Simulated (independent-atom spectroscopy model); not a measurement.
**Angle-resolved photoemission from 1.2 nm BN on SrTiO₃**

Model calculation of the angle-resolved photoelectron peak ratio of a uniform film on a substrate, with effective attenuation lengths from TPP-2M inelastic mean free paths (nominal band gaps) corrected for elastic scattering by the single-scattering albedo, Dirac-Hartree-Slater cross sections, magic-angle geometry in the dipole approximation. Angles are from the surface normal. Film BN (1.9 g/cm³) on SrTiO₃ (5.12 g/cm³), photon energy 1486.7 eV, peaks N 1s (film) and O 1s (substrate).

Attenuation lengths: 2.89 nm for the film peak in the film, 2.59 nm for the substrate peak in the film and 1.58 nm in the substrate.

The ratio is R = R∞·[1 − exp(−d/(L_f cos θ))]/exp(−d/(L_s cos θ)), with L_f and L_s the first two lengths and R∞ = 1.028 the ratio of the bulk signals, which holds the third.

| emission angle (°) | film/substrate ratio |
| --- | --- |
| 0 | 0.556 |
| 10 | 0.566 |
| 20 | 0.602 |
| 30 | 0.669 |
| 40 | 0.788 |
| 45 | 0.879 |
| 50 | 1.01 |
| 55 | 1.19 |
